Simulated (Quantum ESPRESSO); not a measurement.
Field gradients of BaSrO4 from PBE PAW (JTH datasets; density from pw.x of a modified build of Quantum ESPRESSO, gradients reconstructed from it by a script), 22.5 Ha, k-mesh 6×6×4 through Γ:

```yaml
crystal:
  lattice:
    - [3.73224, 0.00000, 0.00000]
    - [0.00000, 3.73224, 0.00000]
    - [0.00000, 0.00000, 6.86679]
  atoms:
    - { symbol: Sr, position: [0.00000, 0.00000, 0.00000] }
    - { symbol: O, position: [0.00000, 0.00000, 0.39069] }
    - { symbol: O, position: [0.50000, 0.50000, 0.10870] }
    - { symbol: Ba, position: [0.50000, 0.50000, 0.50000] }
    - { symbol: O, position: [0.50000, 0.50000, 0.89130] }
    - { symbol: O, position: [0.00000, 0.00000, 0.60931] }
```
The cell was made here from a computed Materials Project entry: one of 2 Ba replaced by Sr, cell and atoms relaxed (PBE without dispersion, pw.x of Quantum ESPRESSO, symmetry kept). The parent is BaO2 in I4/mmm; whether this form has been observed was not checked. The swapped cell is a model, not a known phase. Stability against distortions was not tested.

Vzz is the sum of three terms, each taken along its main axis: the smooth valence density, the ions (nucleus and frozen core) with the augmentation charges of all other spheres, and the all-electron minus smooth density in the atom's own sphere. The split hangs on the datasets.  Cores are frozen. Against all-electron runs on small test molecules, this scheme's |Vzz| missed by −2 to +6 % on O. Sr, Ba had no test against all-electron runs. Spin–orbit coupling is left out, a limit on Ba.

```tsv
site	smooth valence density	ions and other spheres	own sphere	Vzz (a.u.)
Sr (atom 1)	0.041	-0.046	___	___
O1 (atoms 2, 6)	0.374	0.360	___	___
O2 (atoms 3, 5)	0.257	0.456	___	___
Ba (atom 4)	0.089	-0.094	___	___
```

Complete the blanks.


- Sr (atom 1), own sphere: -0.048
- Sr (atom 1), Vzz (a.u.): -0.053
- O1 (atoms 2, 6), own sphere: 2.360
- O1 (atoms 2, 6), Vzz (a.u.): 3.094
- O2 (atoms 3, 5), own sphere: 2.270
- O2 (atoms 3, 5), Vzz (a.u.): 2.984
- Ba (atom 4), own sphere: 0.162
- Ba (atom 4), Vzz (a.u.): 0.157
